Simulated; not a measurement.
Input:

CeS (rock salt, Fm-3m), a = b = c = 5.6863 Å, α = β = γ = 90.00°; the cell used has 2 atoms.

This is the PBE-relaxed structure.

Problem. All from PBE (plane waves, PAW), unless another level is named. Predict the electronic character.

Solution. metallic (no gap).

Problem. Next, the density of states at the Fermi level?

Solution. 1.5 states/eV per atom (mean over ±0.08 eV).

Problem. Predict the formation energy from the elements (no fitted shifts).

Solution. -2.05 eV/atom.

The first step of the workflow began from a Materials Project structure, measured or hypothetical; the Crystallography Open Database files this formula in space group No. 225, but the cells were not matched. Its standing as an ambient phase is unchecked. Symmetry was held in the PBE relaxation; whether a distortion lowers the energy is not shown. The run is not spin-polarised, whereas real CeS has local 4f moments on Ce and orders antiferromagnetically at low temperature; the density of states and formation energy are those of a non-magnetic state. The 4f shell is in the valence. No Hubbard U is applied. The references are the lowest solids computed at this level, not always the standard phases. Scalar-relativistic: spin–orbit coupling is off unless named, which matters more the heavier the elements.

Potentials: the later of the program's two PAW sets.
